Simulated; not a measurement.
## How the functional changes AcSb (zincblende start)

The compound was started in one structure type and brought to zero pressure at each level (plane-wave PAW code unnamed, Gaussian smearing of 0.05 eV, scalar-relativistic unless SOC, spin–orbit coupling, is named).

The start came from a table of structure types; no claim is made that the compound takes it.

The cell at PBEsol (neighbours within 15 % of each site's shortest distance, so a longer bond may be listed from one end only): Symmetry: F-43m, No. 216, cubic system. The conventional cell has a = 7.425 Å, b = 7.425 Å, c = 7.425 Å, α = 90.00°, β = 90.00°, γ = 90.00°. Ac (site symmetry -43m) is surrounded by 4 Sb at 3.22 Å. Sb (site symmetry -43m) has 4 Ac at 3.22 Å as nearest neighbours.

```csv
level,cutoff (eV),k-mesh,final group,a (Å),V (Å³/atom),gap (eV),B0 (GPa),E_f (eV/atom)
PBEsol,600,6×6×6,F-43m,7.425,51.16,1.25,32,-0.62
PBE,600,8×8×8,F-43m,7.527,53.31,1.36,30,-0.73
```

Q: What does r²SCAN (600 eV, 6×6×6 mesh) give?

A: final group F-43m, a (Å) 7.522, V (Å³/atom) 53.20, gap (eV) 1.60, B0 (GPa) 32, E_f (eV/atom) -0.98.

Volumes against PBE: PBEsol −4.0 %, r²SCAN −0.2 %. PBEsol < PBE is the usual order of volumes: a stronger gradient correction lowers the energy of inhomogeneous, expanded densities and so lengthens the bonds (here 1.4 % in length from PBEsol to PBE, a third of the change in volume). Of these two, the larger cell is the softer: stretching the PBEsol crystal to the PBE volume along its own (Murnaghan) curve would take its modulus to B0 (V0/V)^B0′ = 32 × (51.16/53.31)^4.0 = 27 GPa, against 30 GPa found, so volume alone would soften it more than is found. r²SCAN widens the gap by 0.24 eV over PBE, as meta-GGAs in the generalised Kohn–Sham scheme often do. The formation energy spans 0.36 eV/atom over the functionals (r²SCAN lowest, PBEsol highest); the spread holds the functional's effect on the elements as well as on the compound.

Spin–orbit coupling is left out, which matters for the heaviest elements here. All functionals run on datasets generated with PBE. Gaps are (generalised) Kohn–Sham gaps. E_f is the formation energy from the elements run alike, at 0 K, without zero-point energy; it is good to about 0.01 eV/atom as a calculation.

All runs used the PAW datasets of the set soft_2.

Wall time of the runs with 2 atoms in the input, where recorded: PBEsol single point (5 runs), 0.89 to 3.7 s each on 4 threads of AMD EPYC 9R45 (Zen 5); PBE single point (8 runs), 6.9 to 49 s each on 2 threads (processor not recorded); r2SCAN single point (6 runs), 7.7 to 42 s each on 2 threads of Arm Neoverse V1. The times give a sense of scale, and aren't a controlled comparison. Some hosts were shared, so the times are rough. The program was a development build.
